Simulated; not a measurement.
An input for a plane-wave PAW code:

```yaml
crystal:
  lattice:
    - [0.0, 3.265594325, 3.265594325]
    - [3.265594325, 0.0, 3.265594325]
    - [3.265594325, 3.265594325, 0.0]
  atoms:
    - { symbol: Cm, position: [0.5, 0.5, 0.5], spin: 7.0 }
    - { symbol: Bi, position: [0.0, 0.0, 0.0] }
basis:
  ecutwfc: 420
  ecutrho_ratio: 4
kpoints:
  mp_grid: { grid: [10, 10, 10] }
hamiltonian:
  xc: pbesol
scf:
  occupations: { method: gaussian, width: 0.05 }
output:
  forces: true
  stress: true
  eigenvalues: true
  populations: true
magnetization:
  spin_polarized: true
```

Launched as:
```sh
dft run input.yaml --threads 4 --pin off --max-ram 8192MiB --backend cpu --events-out ev --progress --plain --runs-dir out
```

The compound is reported in the structure type of the start.

Q: What will the run give?

A: Pressure -4.1 GPa, gap on the mesh zero (metallic), site spin moments Cm 6.81; Bi -0.06 μB (PBEsol, scalar-relativistic).

Output, machine lines left out:

```
Pseudopotentials: kind: paw
Pseudopotential: Cm, paw, valence charge 18, recommended cutoff 420 eV (normal), Cm.paw
Pseudopotential: Bi, paw, valence charge 15, recommended cutoff 420 eV (normal), Bi.paw
Crystal: 2 atoms, lattice volume = 69.649 Å³
Basis set: ecut = 420 eV, 1363 PW (Γ), exchange–correlation on 64×64×64 points (8 copies of the dense FFT grid, shifted against one another)
Bands: 24, of which v1, the nominal top of the filled ones, is band 17 counted from 1 (16 counted from 0)
Symmetry: 48 space group operations
Space group: Fm-3m (ITA 225), of the structure as read, at distance tolerance 4.1e-5 Å
Magnetic group: BNS 225.116 (UNI 1618), of the structure as read, at distance tolerance 4.1e-5 Å
k-points: 47 of 1000
Initial density: superposition of atomic densities (chi_scale 0.1, normalization cell)
Starting moments: Σ|m| = 7 μB on 1 of 2 sites
Initial wavefunctions: pseudopotential atomic-orbital guess
Functional: x = pbesol(κ = 0.804, μ = 0.12346), c = pbesol(β = 0.046)
iter 1 solved again at ethr=1.63e-3 eV; its pass at ethr=3.10e-3 eV (dr2=5.38e-1 eV) is discarded
```

SCF trace (energy estimate counted from the last row):
| iteration | ΔE (eV) | density residual (eV) | M (μB) |
| --- | --- | --- | --- |
| 1 | -0.112 | 5.36e-1 | 6.998 |
| 2 | 0.005 | 1.13e-1 | 6.997 |
| 3 | 0.014 | 2.63e-2 | 6.997 |
| 4 | 2.3e-03 | 4.31e-3 | 6.999 |
| 5 | -2.0e-06 | 2.17e-4 | 7.000 |
| 6 | 4.0e-06 | 4.90e-5 | 7.000 |
| 7 | 1.0e-06 | 5.20e-6 | 7.000 |
| 8 | 0.000 | 1.37e-7 | 7.000 |
| 9 | 0.000 | 2.51e-8 | 7.000 |
| 10 | 0.000 | 6.67e-9 | 7.000 |

```
SCF 1 converged in 10 iterations: F = -28237.149301 eV  dr2 = 6.67e-9
the search or the solves at the SCF's close seem to have found levels that the self-consistency loop had missed (the run counts 5). By its estimate they hold under 1e-12 electrons; where the run keeps them, the occupations were computed again with them
SCF converged after 10 iterations
Magnetization: 6.9996 μB (19.9998 up, 13.0002 down)
Absolute magnetization: 7.1235 μB (∫|ρ↑−ρ↓|, with the PAW one-centre terms)
Per-site moments (μB) at R_I (Å): [(6.81415, 1.34706), (-0.05558, 1.34706)]
Free energy (F): -28237.149301 eV
E sigma→0 (E₀):  -28237.149139 eV
Entropy (-TS):   -0.000325 eV (-0.162 meV/atom)
Fermi energy:    11.341505 eV
--- Forces (eV/Å), atoms counted from 1 ---
  atom   1  Cm     0.00000000     0.00000000     0.00000000
  atom   2  Bi     0.00000000     0.00000000     0.00000000
--- Stress (GPa, compression-positive) ---
       -4.128648       0.000000       0.000000
        0.000000      -4.128648       0.000000
        0.000000       0.000000      -4.128648
  P = ⅓ Tr σ = -4.1286 GPa (-41.286 kbar)
--- Band table (eV; the first three rows and the last of 94) ---
  k-point 0 ↑: bands = ["-40.9558", "-10.8487", "-10.8487", "-10.8487", "-10.6147", "-10.6147", "-10.5664", "-10.5664", "-10.5664", "0.2471", "7.8298", "7.8298", "7.8298", "7.9445", "8.0482", "8.0482", "8.0482", "12.1920", "12.1920", "12.1920", "12.3737", "12.3737", "12.3737", "12.4380"]
  k-point 1 ↑: bands = ["-40.9558", "-10.8912", "-10.8912", "-10.8635", "-10.5753", "-10.5753", "-10.5618", "-10.5613", "-10.5613", "0.3338", "7.8086", "7.8415", "7.8415", "7.9495", "8.0405", "8.0405", "8.0486", "10.8254", "11.5146", "11.5146", "12.2912", "12.4186", "12.4186", "13.8963"]
  k-point 2 ↑: bands = ["-40.9555", "-10.9682", "-10.9682", "-10.9005", "-10.5653", "-10.5653", "-10.5514", "-10.4893", "-10.4893", "0.5738", "7.7348", "7.8766", "7.8766", "7.9628", "8.0215", "8.0215", "8.0498", "9.4918", "10.6742", "10.6742", "12.4186", "12.7374", "12.7374", "15.1743"]
  k-point 46 ↓: bands = ["-37.2756", "-10.6503", "-10.6238", "-10.5790", "-10.5741", "-10.5673", "-8.2596", "-8.2373", "-8.1827", "1.1797", "9.1186", "9.3388", "9.6463", "11.6496", "11.6948", "11.7462", "11.7604", "11.8169", "11.8466", "11.9710", "13.8677", "14.2282", "14.9874", "16.0764"]
--- Löwdin populations: 2 sites ---
  site symbol       q [e]    m [muB]
     0     Cm     17.6719     7.1051
     1     Bi     15.2870    -0.1130
```

It ran for 4 s on 4 threads of Arm Neoverse V1, with other jobs on the host, peak memory 0.5 GiB.

Without a U the 5f levels of Cm lie too near the Fermi level, so their share of the states there, and what hangs on it, is overstated. For elements this heavy, spin–orbit coupling would shift levels and gaps; it isn't included here. Site moments are of spin, integrated over atomic spheres. Only parallel moments were tried, so the real magnetic order may be another.
